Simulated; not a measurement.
Level of theory: DFT PBE, scalar-relativistic, plane waves, PAW. All cells share a 420 eV cutoff and Γ-centred k meshes spaced at most about 0.3 Å⁻¹ (about 0.25 or finer for metals, 2π included). Spin is collinear.

Formation energies are uncorrected and refer to the elements' standard structures at the same level.

Temperature and zero-point effects are left out. These runs have no spin–orbit coupling, which can matter for Pt. The magnetic state reached may not be the lowest.

The competitors are the elements and 4 reference phases of this chemical system (from databases or known types: Fe2Pt, Fe3Pt, FePt, FePt3), relaxed at the same level; other known phases may be missing.

Question: Find a crystal containing Fe and Pt that lies within 0.1 eV/atom of the hull of database phases or under it, and is metallic.

Answer: Fe₂Pt₃, space group R-3m (No. 166), at -0.143 eV/atom against the elements, with no gap on its mesh. Fe is surrounded by 6 Pt at 2.64–2.70 Å and 6 Fe at 2.75 Å; Pt on a site of symmetry 3m has 3 Fe at 2.64 Å, 6 Pt at 2.75 Å and 3 Pt at 2.94 Å; Pt on a site of symmetry -3m is surrounded by 6 Fe at 2.70 Å and 6 Pt at 2.75 Å.

```cif
data_structure
_symmetry_space_group_name_H-M 'R-3m:H'
_symmetry_Int_Tables_number 166
_cell_length_a 2.7474
_cell_length_b 2.7474
_cell_length_c 33.2552
_cell_angle_alpha 90.000
_cell_angle_beta 90.000
_cell_angle_gamma 120.000
_cell_volume 217.38
loop_
_atom_site_label
_atom_site_type_symbol
_atom_site_symmetry_multiplicity
_atom_site_Wyckoff_symbol
_atom_site_fract_x
_atom_site_fract_y
_atom_site_fract_z
_atom_site_occupancy
Fe1 Fe 6 c 0.66667 0.33333 0.23243 1
Pt1 Pt 6 c 0.00000 0.00000 0.29603 1
Pt2 Pt 3 b 0.33333 0.66667 0.16667 1
```

The lowest competing mixture:

```json
{"phase": "FePt", "space group": "P4/mmm (No. 123)", "source": "COD", "share of atoms": "0.6000", "ΔE_f (eV/atom)": "-0.229"}
{"phase": "FePt3", "space group": "Pm-3m (No. 221)", "source": "Materials Project", "share of atoms": "0.4000", "ΔE_f (eV/atom)": "-0.194"}
```

The candidate lies 72 meV/atom above it (71 meV/atom from unrounded values). The candidate matches no cell in the subsets of the Crystallography Open Database and the Materials Project at hand. It is metastable at best. Whether it is a true minimum wasn't tested by phonons. It carries parallel moments up to 3.0 μB. Other answers may fit too; this one was computed.
